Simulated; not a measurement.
HfRh3 (I4/mmm), relaxed with PBE (plane waves, PAW): a = b = 3.9851 Å, c = 7.8153 Å, α = β = γ = 90.00°.

| Quantity | Result |
|---|---|
| ΔH_f (eV/atom) | -0.60 |

The same phase is relaxed and computed with r²SCAN in the same code. What are the cell and these values now?

a = b = 3.9556 Å, c = 7.7480 Å, α = β = γ = 90.00°.

- ΔH_f (eV/atom): -0.63

Constructed cells (a structure type filled with these elements, in neither database checked): HfRh3, I4/mmm (Rh on 2b, Rh on 4d, Hf on 2a). All cells were relaxed under the symmetry of their starts (and spin orders); stability against distortions was not tested throughout. Named crystals with no word on spin ran without spin polarisation. Scalar-relativistic: spin–orbit coupling is off unless named, which matters more the heavier the elements.

Potentials: the earlier of the program's two PAW sets. The files were generated under PBE; for other functionals the program regenerates the frozen cores, and for LDA and PBEsol the local potential too.

The program is a plane-wave DFT code.

Formation energies count from the lowest solids of the elements computed at the same level, not from gases.
